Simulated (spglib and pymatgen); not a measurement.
This cell was written in a non-standard basis with a shifted origin.

```
CELL_PARAMETERS angstrom
     -6.31136     6.46567     4.17879
      0.00000     6.46567     4.17879
     -6.31136     6.46567     0.00000
ATOMIC_POSITIONS crystal
  Ca 0.80841 0.60534 0.62937
  Ca 0.30841 0.60534 0.62937
  Cl 0.35118 0.56257 0.30471
  Cl 0.20186 0.21189 0.95403
  Cl 0.26564 0.64811 0.95403
  Cl 0.41496 0.99879 0.30471
```

What is the symmetry of this crystal? Give space group, standard cell and sites.

Orthorhombic, point group mmm, Pearson symbol oP6; the primitive cell holds 6 atoms. Sites, in one of the equivalent choices of origin:

Space group Pnnm (No. 58); a = 6.311 Å, b = 6.466 Å, c = 4.179 Å, α = β = γ = 90.00°

```
atom  site  symmetry       x       y       z
----  ----  --------  ------  ------  ------
Ca      2a     ..2/m  0.0000  0.0000  0.0000
Cl      4g       ..m  0.2819  0.3247  0.0000
```

Structure: Materials Project mp-23214, relaxed with DFT. Worked out with spglib and pymatgen to 0.01 Å.
